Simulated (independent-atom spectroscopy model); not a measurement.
**Na₂Au: electron backscattering and penetration**

Material: Na₂Au, density 5.318 g/cm³ (from a cell in the Crystallography Open Database). Monte Carlo simulation with 6000 electron tracks, free-atom Dirac elastic cross sections and the Joy-Luo stopping power; no straggling, secondaries or channelling.

Input settings:

```yaml
task: "sem"
elements: ["Na", "Au"]
counts: [2, 1]
density: 5.318   # g/cm^3
beam_energy: [20, 25, 50]   # keV
tilt: 0   # deg
```

Beam tilt 0° from the normal.

```tsv
beam (keV)	backscatter coefficient	mean exit energy / beam energy	depth holding 99 % of tracks (nm)	median deposition depth (nm)	radius holding 90 % of exits (nm)
20	0.42	0.75	1900	540	950
25	0.43	0.75	2600	760	1400
50	0.44	0.76	7900	2300	4200
```

Run: 2.4 s of CPU time on 1 thread of Intel(R) Xeon(R) Processor @ 2.60GHz (shared host), peak memory 0.87 GiB.
